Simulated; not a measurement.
Input file for the program:

Input:
```yaml
crystal:
  lattice:
    - [2.8365329215, 0.0, 0.0]
    - [-1.4182664608, 2.4565095687, 0.0]
    - [0.0, 0.0, 36.0]
  periodic: [true, true, false]
  atoms:
    - { symbol: O, position: [0.3333333333, 0.6666666667, 0.4293931657] }
    - { symbol: Mo, position: [0.6666666667, 0.3333333333, 0.4618100708] }
    - { symbol: C, position: [0.0, 0.0, 0.5003815477] }
    - { symbol: Mo, position: [0.3333333333, 0.6666666667, 0.5372853947] }
    - { symbol: O, position: [0.0, 0.0, 0.5706068343] }
kpoints:
  mp_grid: { grid: [24, 24, 1] }
hamiltonian:
  xc: r2scan
  dispersion: d4
  pseudopotentials: { kind: paw }
scf:
  occupations: { method: gaussian, width: 0.05 }
relax:
  f_tol: 0.005
  max_steps: 150
output:
  eigenvalues: true
  stress: true
  write_potential: true
  volumetric_format: []
```

Output (shortened):

```
WARN output.stress: scf.convergence.dr2_threshold = 2.5e-8 eV (the default of a walk held to its f_tol) is looser than the 5e-10 eV advised for a printed …
Pseudopotential: O, paw, valence charge 6
Pseudopotential: Mo, paw, valence charge 14
Pseudopotential: C, paw, valence charge 4
Functional definition: r2SCAN
Crystal: 5 atoms, lattice volume = 250.847 Å³
Basis set: ecut = 500 eV, 6311 PW (Γ), exchange–correlation on 96×96×1080 points (64 copies of the dense FFT grid, shifted against one another)
Bands: 27, of which v1, the nominal top of the filled ones, is band 22 counted from 1 (21 counted from 0)
Symmetry: 6 space group operations
Space group: P3m1 (ITA 156), of the structure as read, at distance tolerance 6.3e-5 Å
k-points: 61 of 576 (time reversal used)
SCF iter   1: F=—  HF=-11324.261986 eV  |F-HF|=—  |Δ(HF+E_count)|=         —  Δρ=9.55e-3  dr2=5.91e-1  dr2_τ=3.70e-1  ethr=1.77e-3  ⟨swp⟩=17.3  Hψ=14911  notcnv=0
preconditioner: auto → LDOS
SCF iter   2: F=—  HF=-11324.391131 eV  |F-HF|=—  |Δ(HF+E_count)|=   1.29e-1  Δρ=1.08e-2  dr2=5.60e-1  dr2_τ=4.41e-2  ethr=1.34e-3  ⟨swp⟩=4.8  Hψ=4503  notcnv=0  defer=50
SCF iter   3: F=—  HF=-11324.318318 eV  |F-HF|=—  |Δ(HF+E_count)|=   7.28e-2  Δρ=2.44e-3  dr2=3.05e-2  dr2_τ=1.80e-3  ethr=1.27e-3  ⟨swp⟩=3.4  Hψ=3195  notcnv=0  defer=52
SCF iter   4: F=—  HF=-11324.320384 eV  |F-HF|=—  |Δ(HF+E_count)|=   2.07e-3  Δρ=8.17e-4  dr2=2.66e-3  dr2_τ=4.11e-4  ethr=6.93e-5  ⟨swp⟩=3.4  Hψ=4277  notcnv=0  defer=50
SCF iter   5: F=—  HF=-11324.319991 eV  |F-HF|=—  |Δ(HF+E_count)|=   3.93e-4  Δρ=2.79e-4  dr2=1.90e-4  dr2_τ=1.96e-5  ethr=6.05e-6  ⟨swp⟩=3.8  Hψ=4107  notcnv=0  defer=50
SCF iter   6: F=—  HF=-11324.320112 eV  |F-HF|=—  |Δ(HF+E_count)|=   1.20e-4  Δρ=9.42e-5  dr2=6.96e-5  dr2_τ=3.19e-6  ethr=4.33e-7  ⟨swp⟩=3.5  Hψ=3790  notcnv=0  defer=50
SCF iter   7: F=—  HF=-11324.320111 eV  |F-HF|=—  |Δ(HF+E_count)|=   5.90e-7  Δρ=3.44e-5  dr2=7.85e-6  dr2_τ=6.25e-7  ethr=1.58e-7  ⟨swp⟩=3.1  Hψ=2987  notcnv=0  defer=50
SCF iter   8: F=—  HF=-11324.320112 eV  |F-HF|=—  |Δ(HF+E_count)|=   5.79e-7  Δρ=7.78e-6  dr2=1.07e-6  dr2_τ=4.81e-8  ethr=1.78e-8  ⟨swp⟩=3.5  Hψ=3600  notcnv=0  defer=50
SCF iter   9: F=-11324.320112 eV  HF=-11324.320112 eV  |F-HF|=2.01e-8  |Δ(HF+E_count)|=   2.35e-7  Δρ=3.27e-6  dr2=2.77e-8  dr2_τ=3.23e-9  ethr=1.42e-9  ⟨swp⟩=28.1  Hψ=23005  notcnv=0
SCF 1 converged in 9 iterations: F = -11324.320112 eV  dr2 = 2.77e-8
relax step   1: F+E_penalty+E_count = -11324.32011193 eV  Δ(F+E_penalty+E_count) = +0.000e0 eV  max|allowed force component| = 7.769e-1 eV/Å  Δτ_max = 0.0000 Å  (9 SCF iters, dr2 threshold 6.25e-7 eV, accepted)
Crystal: 5 atoms, lattice volume = 250.847 Å³
iter 1 solved again at ethr=5.77e-5 eV; its pass at ethr=3.10e-3 eV (dr2=2.54e-2 eV) is discarded
SCF iter   1: F=—  HF=-11324.349419 eV  |F-HF|=—  |Δ(HF+E_count)|=         —  Δρ=3.95e-3  dr2=2.52e-2  dr2_τ=3.60e-1  ethr=5.77e-5  ⟨swp⟩=4.7  Hψ=8846  notcnv=0  defer=50
preconditioner: auto → LDOS
SCF iter   2: F=—  HF=-11324.348256 eV  |F-HF|=—  |Δ(HF+E_count)|=   1.16e-3  Δρ=2.12e-3  dr2=1.04e-2  dr2_τ=9.94e-4  ethr=5.73e-5  ⟨swp⟩=4.0  Hψ=4435  notcnv=0  defer=50
SCF iter   3: F=—  HF=-11324.346660 eV  |F-HF|=—  |Δ(HF+E_count)|=   1.60e-3  Δρ=8.57e-4  dr2=2.38e-3  dr2_τ=2.74e-4  ethr=2.36e-5  ⟨swp⟩=3.3  Hψ=3896  notcnv=0  defer=50
SCF iter   4: F=—  HF=-11324.346490 eV  |F-HF|=—  |Δ(HF+E_count)|=   1.70e-4  Δρ=2.01e-4  dr2=1.63e-4  dr2_τ=3.36e-5  ethr=5.41e-6  ⟨swp⟩=3.3  Hψ=3299  notcnv=0  defer=50
SCF iter   5: F=-11324.346485 eV  HF=-11324.346496 eV  |F-HF|=1.15e-5  |Δ(HF+E_count)|=   6.34e-6  Δρ=6.05e-5  dr2=1.75e-5  dr2_τ=1.77e-6  ethr=8.57e-8  ⟨swp⟩=30.0  Hψ=28205  notcnv=0
SCF 2 converged in 5 iterations: F = -11324.346485 eV  dr2 = 1.75e-5
relax step   2: F+E_penalty+E_count = -11324.34648464 eV  Δ(F+E_penalty+E_count) = -2.637e-2 eV  max|allowed force component| = 2.316e-1 eV/Å  Δτ_max = 0.0563 Å  (5 SCF iters, dr2 threshold 3.77e-5 eV, accepted)
Crystal: 5 atoms, lattice volume = 250.847 Å³
SCF iter   1: F=—  HF=-11324.343890 eV  |F-HF|=—  |Δ(HF+E_count)|=         —  Δρ=5.39e-4  dr2=5.31e-4  dr2_τ=9.01e-3  ethr=1.11e-5  ⟨swp⟩=3.9  Hψ=5537  notcnv=0  defer=50
preconditioner: auto → LDOS
SCF iter   2: F=—  HF=-11324.347721 eV  |F-HF|=—  |Δ(HF+E_count)|=   3.83e-3  Δρ=3.54e-4  dr2=3.04e-4  dr2_τ=3.36e-5  ethr=1.21e-6  ⟨swp⟩=3.9  Hψ=4781  notcnv=0  defer=50
SCF iter   3: F=—  HF=-11324.347673 eV  |F-HF|=—  |Δ(HF+E_count)|=   4.77e-5  Δρ=1.33e-4  dr2=5.07e-5  dr2_τ=6.14e-6  ethr=6.91e-7  ⟨swp⟩=3.1  Hψ=3465  notcnv=0  defer=50
SCF iter   4: F=—  HF=-11324.347672 eV  |F-HF|=—  |Δ(HF+E_count)|=   1.15e-6  Δρ=3.67e-5  dr2=5.94e-6  dr2_τ=7.42e-7  ethr=1.15e-7  ⟨swp⟩=3.6  Hψ=3590  notcnv=0  defer=50
SCF iter   5: F=-11324.347671 eV  HF=-11324.347672 eV  |F-HF|=1.22e-6  |Δ(HF+E_count)|=   8.48e-8  Δρ=1.16e-5  dr2=1.48e-6  dr2_τ=1.07e-7  ethr=7.62e-9  ⟨swp⟩=28.4  Hψ=25244  notcnv=0
SCF 3 converged in 5 iterations: F = -11324.347671 eV  dr2 = 1.48e-6
  Residual-converged pass: ⟨swp⟩=1.0  Hψ=1892  notcnv=0  max |occ|·‖R‖ = 7.1e-9 eV (tolerance 1.0e-8 eV)  dr2=1.48e-6  dr2_τ=1.07e-7  dr2_onsite=8.34e-9  max |Δocc| = 7.3e-11
relax step   3: F+E_penalty+E_count = -11324.34767066 eV  Δ(F+E_penalty+E_count) = -1.186e-3 eV  max|allowed force component| = 1.842e-2 eV/Å  Δτ_max = 0.0074 Å  (5 SCF iters, dr2 threshold 3.35e-6 eV, accepted)
Crystal: 5 atoms, lattice volume = 250.847 Å³
SCF iter   1: F=—  HF=-11324.347661 eV  |F-HF|=—  |Δ(HF+E_count)|=         —  Δρ=3.45e-5  dr2=2.30e-6  dr2_τ=3.41e-5  ethr=3.16e-8  ⟨swp⟩=3.8  Hψ=5479  notcnv=0
preconditioner: auto → LDOS
SCF iter   2: F=—  HF=-11324.347679 eV  |F-HF|=—  |Δ(HF+E_count)|=   1.76e-5  Δρ=2.08e-5  dr2=2.34e-6  dr2_τ=1.73e-7  ethr=5.23e-9  ⟨swp⟩=3.3  Hψ=4293  notcnv=0
SCF iter   3: F=—  HF=-11324.347679 eV  |F-HF|=—  |Δ(HF+E_count)|=   1.77e-7  Δρ=9.79e-6  dr2=5.33e-7  dr2_τ=3.69e-8  ethr=5.23e-9  ⟨swp⟩=2.9  Hψ=3122  notcnv=0
SCF iter   4: F=—  HF=-11324.347679 eV  |F-HF|=—  |Δ(HF+E_count)|=   1.08e-8  Δρ=2.95e-6  dr2=5.01e-8  dr2_τ=3.08e-9  ethr=1.21e-9  ⟨swp⟩=3.9  Hψ=3441  notcnv=0
SCF iter   5: F=-11324.347679 eV  HF=-11324.347679 eV  |F-HF|=5.90e-9  |Δ(HF+E_count)|=   5.00e-9  Δρ=1.60e-6  dr2=1.08e-8  dr2_τ=9.77e-10  ethr=5.68e-11  ⟨swp⟩=20.9  Hψ=20082  notcnv=0
SCF 4 converged in 5 iterations: F = -11324.347679 eV  dr2 = 1.08e-8
relax step   4: F+E_penalty+E_count = -11324.34767881 eV  Δ(F+E_penalty+E_count) = -8.155e-6 eV  max|allowed force component| = 1.871e-3 eV/Å  Δτ_max = 0.0005 Å  (5 SCF iters, accepted)
Crystal: 5 atoms, lattice volume = 250.847 Å³
iter 1 solved again at ethr=2.46e-11 eV; its pass at ethr=3.10e-3 eV (dr2=1.08e-8 eV) is discarded
SCF iter   1: F=—  HF=-11324.347679 eV  |F-HF|=—  |Δ(HF+E_count)|=         —  Δρ=1.60e-6  dr2=1.08e-8  dr2_τ=9.79e-10  ethr=2.46e-11  ⟨swp⟩=1.0  Hψ=11835  notcnv=0
preconditioner: auto → LDOS
SCF iter   2: F=-11324.347679 eV  HF=-11324.347679 eV  |F-HF|=5.02e-9  |Δ(HF+E_count)|=  1.91e-10  Δρ=1.99e-6  dr2=1.03e-8  dr2_τ=1.30e-9  ethr=2.46e-11  ⟨swp⟩=18.5  Hψ=19126  notcnv=0
SCF 5 converged in 2 iterations: F = -11324.347679 eV  dr2 = 1.03e-8
WARN: The output density's exchange-correlation potential varies sharply where the density is thin …
the relaxation is at rest under the 6 symmetry operations that the run kept from its start: a minimum is not shown …
SCF converged after 2 iterations
Stability not checked: this state was not tested for a lower state beside it, because too few of the mixer's solves of this state at the end of the SCF gave a …
Free energy (F): -11324.347679 eV
Harris-Foulkes:  -11324.347679 eV  (|F-HF|=5.02e-9)
Internal energy: -11324.344841 eV  (E = F + TS)
E sigma→0 (E₀):  -11324.346260 eV
Entropy (-TS):   -0.002838 eV (-0.568 meV/atom)
Fermi energy:    -7.327088 eV
--- Per-component energies (eV) ---
  E_band       = -1220.117025
  E_kinetic    = 1326.929739
  E_local      = -176418.967793  (includes V_loc(G=0)·N_el)
  E_nonlocal   = 403.581062
  E_hartree    = 87287.790384
  E_xc         = -553.015556
  E_vxc        = -791.682298  (∫ρ·V_xc dr)
  E_paw        = -6853.110668  (= ΣΔE_a)
  E_vpaw       = -366.555596  (= ΣTr[D̂ρ^β])
  E_aug_tail   = 0.002014  (compensation charges beyond the density's cutoff)
  E_vtau       = 51.001200  (kinetic-family band-sum trace: ∫τ·v_τ [+ j·A + Jᵃ·Aᵃ] dr)
  E_ewald      = 83483.472909
  E_disp       = -0.495869  (pairwise vdW)
  E_core_change = -0.531063  (= ΣΔE_core)
  E_smearing   = -0.002838  (= −TS)
  E_closure    = 0.000000  (closes the sum)
  Σ components = -11324.347679   (vs F -11324.347679, Δ=0.00e0)
  [band-id]    e_kinetic+e_local+e_nonlocal+2·e_hartree+e_vxc+e_vpaw+e_augmentation_tail+e_vtau = -1220.110904   (vs E_band -1220.117025, Δ=6.12e-3)
--- Forces (eV/Å), atoms counted from 1 ---
  atom   1  O      0.00000000     0.00000000    -0.00099351
  atom   2  Mo     0.00000000     0.00000000     0.00192304
  atom   3  C      0.00000000     0.00000000    -0.00090483
  atom   4  Mo     0.00000000     0.00000000    -0.00017111
  atom   5  O      0.00000000     0.00000000     0.00015149
  max |Σ_I F_I| component: 5.08e-6 eV/Å
--- 2D stress c σ (N/m, compression-positive) ---
        9.014124       0.000000       0.000000
        0.000000       9.014124       0.000000
        0.000000       0.000000       0.000000
  P = ½ c Tr σ = 9.0141 N/m
--- Band table (eV; the first three rows and the last of 61) ---
  k-point 0: bands = ["-71.2788", "-70.9173", "-44.7389", "-44.3260", "-44.1380", "-44.1380", "-43.7170", "-43.7170", "-27.7095", "-27.1620", "-20.6262", "-15.1382", "-13.3174", "-12.8393", "-12.8393", "-11.9584", "-11.9584", "-9.7259", "-9.6553", "-9.6553", …
  k-point 1: bands = ["-71.2759", "-70.9145", "-44.7336", "-44.3235", "-44.1587", "-44.1426", "-43.7385", "-43.7215", "-27.6978", "-27.1506", "-20.6165", "-15.0932", "-13.3301", "-12.8577", "-12.8154", "-11.9879", "-11.9363", "-9.9026", "-9.7210", "-9.5967", …
  k-point 2: bands = ["-71.2675", "-70.9061", "-44.7180", "-44.3187", "-44.2162", "-44.1559", "-43.8012", "-43.7347", "-27.6646", "-27.1177", "-20.5867", "-14.9636", "-13.3801", "-12.9015", "-12.7487", "-12.0489", "-11.8745", "-10.2604", "-9.8891", "-9.5823", …
  k-point 60: bands = ["-71.0863", "-70.7260", "-45.0036", "-44.9305", "-44.6165", "-44.5012", "-44.3259", "-44.0876", "-27.2149", "-26.6313", "-19.3026", "-14.5166", "-13.9789", "-13.6855", "-12.8471", "-12.5886", "-12.1272", "-11.4523", "-11.2832", …
--- Relaxed structure (4 steps of the walk, 4 accepted, 0 SCFs on fresh bases) ---
  F+E_penalty+E_count = -11324.34767881 eV   max|allowed force component| = 1.871e-3 eV/Å
  cell:  # Å, volume = 250.8469 Å³
    - [2.8365329215058366, 2.886740361654571e-11, 0.0]
    - [-1.4182664607779183, 2.4565095686805116, 0.0]
    - [0.0, 0.0, 36.0]
  atoms:
    - { symbol: O, position: [0.3333333333333333, 0.6666666666666666, 0.4279144988579636] }
    - { symbol: Mo, position: [0.6666666666666667, 0.3333333333333333, 0.4613459427157006] }
    - { symbol: C, position: [-1.4647508263501394e-17, -2.3684757860264052e-17, 0.5005470485009144] }
    - { symbol: Mo, position: [0.3333333333333333, 0.6666666666666666, 0.5379767948754383] }
    - { symbol: O, position: [-1.3782924609515038e-17, -2.3684757860264052e-17, 0.5716927282499831] }
```

Cost: about 10 core-minutes (a rough figure) on shared cores.

This run is a variant of the relaxed cell: strain -2 % along x, -2 % along y, atoms relaxed.

The layer was typed in or built on a layer type; whether it exists free-standing was not checked. The strained cell keeps its size and symmetry.

Potentials: the later of the program's two PAW sets.

The program is a plane-wave DFT code.
